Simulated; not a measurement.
Relaxed hypothetical Pd (diamond):

```yaml
crystal:
  lattice:
    - [0.00000, 5.68525, 5.68525]
    - [2.84263, 2.84263, 5.68525]
    - [2.84263, 2.84263, 0.00000]
  atoms:
    - { symbol: Pd, position: [0.00000, 0.75000, 0.75000] }
    - { symbol: Pd, position: [0.50000, 0.75000, 0.75000] }
    - { symbol: Pd, position: [0.00000, 0.50000, 0.50000] }
    - { symbol: Pd, position: [0.50000, 0.50000, 0.50000] }
```

The atoms are displaced by Q × the pattern below (from a DFPT mode at X = (0.5, 0.5, 0.0), largest move 1; Q in Å), at fixed cell. It is one choice among 2 degenerate patterns. (q is in reciprocal vectors of the primitive cell; the cell shown is doubled to hold the pattern.)

| atom | x | y | z |
|---|---|---|---|
| Pd1 | 0.069 | 0.998 | 0.000 |
| Pd2 | -0.069 | -0.998 | 0.000 |
| Pd3 | 0.998 | 0.069 | 0.000 |
| Pd4 | -0.998 | -0.069 | 0.000 |

These are PBEsol (plane waves to 420 eV, PAW, scalar-relativistic) values and carry that method's errors. k mesh 14×14×14 (Γ-centred), Fermi-Dirac smearing 0.05 eV. With partly filled bands, energies and forces of such displacements shift with the k mesh and the smearing. Pd is run without spin polarisation. Pd was placed on the diamond prototype; in this space group it isn't among the measured cells at hand, so it is a hypothetical phase, unless it forms under other conditions; the measured ambient cells at hand have space group No. 225. Pd was relaxed with its symmetry unable to fall.

At one point of the scan the forces (eV/Å) are:

| atom | Fx | Fy | Fz |
|---|---|---|---|
| Pd1 | -0.012 | -0.443 | 0.070 |
| Pd2 | 0.012 | 0.443 | 0.070 |
| Pd3 | -0.443 | -0.012 | -0.070 |
| Pd4 | 0.443 | 0.012 | -0.070 |

Problem. Which point is it?
(A) Q = -0.330 Å
(B) Q = -0.550 Å
(C) Q = -0.660 Å
(D) Q = -0.220 Å

Solution. A, Q = -0.330 Å

(For displaced atoms, the force is minus the slope of the energy, and its curvature is a force constant, which sets phonon frequencies.)
